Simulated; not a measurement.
A starting guess for Si₂Ni:

```
CELL_PARAMETERS angstrom
      0.00000     2.77128     2.77128
      2.77128     0.00000     2.77128
      2.77128     2.77128     0.00000
ATOMIC_POSITIONS crystal
  Ni 0.00000 0.00000 0.00000
  Si 0.25000 0.25000 0.25000
  Si 0.75000 0.75000 0.75000
```

Spin-polarised; directions of the starting spins, atom by atom: ↑ 0 0.

**Question.** What pressure does plane-wave PAW PBEsol find here?

**Answer.** -10.6 GPa.

**Question.** Cell and atoms are relaxed under the start's symmetry. What changes?

**Answer.** The volume shrinks by 8.3 % and the energy changes by -42 meV/atom; space group Fm-3m. Structure at the end of this first relaxation, on a coarse k-mesh:
```
CELL_PARAMETERS angstrom
      0.00000     2.69196     2.69196
      2.69196     0.00000     2.69196
      2.69196     2.69196     0.00000
ATOMIC_POSITIONS crystal
  Ni 0.00000 0.00000 0.00000
  Si 0.25000 0.25000 0.25000
  Si 0.75000 0.75000 0.75000
```

Symmetry was held in the PBEsol relaxation. The workflow began spin-polarised and lost its moments.

Potentials: the later of the program's two PAW sets.
